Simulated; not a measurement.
**Polymorphs and borrowed structures of Rb₂PtCl₆**

Rb₂PtCl₆ was placed in 6 structures, taken from a database of computed structures, borrowed from other compounds or built from prototypes, and relaxed with PBEsol and then r2SCAN+rVV10 in a plane-wave code, symmetry kept. Energies are static, from a final single point; gaps are the least over its mesh and special points. Computed values for non-magnetic cells; some structures come from databases, others from prototypes and may be hypothetical.

```json
{"start": "K2ReF6 type (No. 164)", "ends in": "P-3m1", "volume (Å³/atom)": "26.57", "energy, r2SCAN+rVV10 (meV/atom)": "47", "gap, r2SCAN+rVV10 (eV)": "1.98", "shaken (PBEsol)": "not tested"}
{"start": "K2TiF6 type (No. 164)", "ends in": "P-3m1", "volume (Å³/atom)": "26.57", "energy, r2SCAN+rVV10 (meV/atom)": "47", "gap, r2SCAN+rVV10 (eV)": "1.98", "shaken (PBEsol)": "not tested"}
{"start": "database cell Fm-3m (9 atoms)", "ends in": "Fm-3m", "volume (Å³/atom)": "26.32", "energy, r2SCAN+rVV10 (meV/atom)": "0", "gap, r2SCAN+rVV10 (eV)": "2.03", "shaken (PBEsol)": "not tested"}
{"start": "Ce2ZrO6 type (No. 71)", "ends in": "Immm", "volume (Å³/atom)": "31.78", "energy, r2SCAN+rVV10 (meV/atom)": "424", "gap, r2SCAN+rVV10 (eV)": "0.29", "shaken (PBEsol)": "not tested"}
{"start": "Li2ZrF6 type (No. 162)", "ends in": "P-31m", "volume (Å³/atom)": "31.28", "energy, r2SCAN+rVV10 (meV/atom)": "184", "gap, r2SCAN+rVV10 (eV)": "2.24", "shaken (PBEsol)": "not tested"}
{"start": "K2CoF6 type (No. 139)", "ends in": "Fm-3m", "volume (Å³/atom)": "26.32", "energy, r2SCAN+rVV10 (meV/atom)": "0", "gap, r2SCAN+rVV10 (eV)": "2.03", "shaken (PBEsol)": "not tested"}
```
Energies count from the lowest cell; the last column tells what a randomly displaced small cell does when relaxed without symmetry, which tests only the distortions that fit it.

Of the symmetric cells the lowest is the one started from K2CoF6 type (No. 139), which ends in Fm-3m (No. 225), 47 meV an atom below the next (K2ReF6 type (No. 164)). Other structures, not tried here, could lie lower.

The start from database cell Fm-3m (9 atoms) relaxes into the same structure as K2CoF6 type (No. 139). The start from K2TiF6 type (No. 164) relaxes into the same structure as K2ReF6 type (No. 164).

The cells in order of energy (the first three):
- K2CoF6 type (No. 139): Fm-3m, 26.32 Å³ an atom. Rb is surrounded by 12 Cl at 3.47–3.48 Å; Pt is surrounded by 6 Cl at 2.33 Å; Cl is surrounded by 1 Pt at 2.33 Å and 4 Rb at 3.47 Å.
- K2ReF6 type (No. 164): P-3m1, 26.57 Å³ an atom. Rb has 12 Cl at 3.43–3.71 Å; Pt has 6 Cl at 2.33 Å; Cl has 1 Pt at 2.33 Å and 4 Rb at 3.43–3.71 Å.
- Li2ZrF6 type (No. 162): P-31m, 31.28 Å³ an atom. Rb has 6 Cl at 3.23 Å; Pt has 6 Cl at 2.33 Å; Cl has 1 Pt at 2.33 Å and 2 Rb at 3.23 Å.

The lowest symmetric cell:
```
CELL_PARAMETERS angstrom
-3.47322 3.47322 4.90992
3.47322 -3.47322 4.90992
3.47322 3.47322 -4.90992
ATOMIC_POSITIONS crystal
Rb 0.75000 0.25000 0.50000
Rb 0.25000 0.75000 0.50000
Pt 0.00000 0.00000 0.00000
Cl 0.23737 0.23737 0.47475
Cl 0.76263 0.76263 0.52525
Cl 0.23737 0.76263 0.00000
Cl 0.76263 0.23737 0.00000
Cl 0.23747 0.23747 0.00000
Cl 0.76253 0.76253 0.00000
```

Spin-orbit coupling is left out, which matters wherever the heavy atoms make up the band edges.

Wall time of the runs with 9 atoms in the input: r2SCAN+rVV10 single point (6 runs), 14 to 34 s each; PBEsol relaxation (6 runs), 5.8 s to 2.4 min each; r2SCAN+rVV10 relaxation (6 runs), 34 s to 2.4 min each. They ran on 4 threads of Arm Neoverse V1 or Arm Neoverse V2. Launch command: `dft run input.yaml --threads 4 --pin off --max-ram 4608MiB --backend cpu --events-out ev --progress --plain --runs-dir out`. This isn't a like-for-like benchmark. The hosts were shared, and the program was a development build.
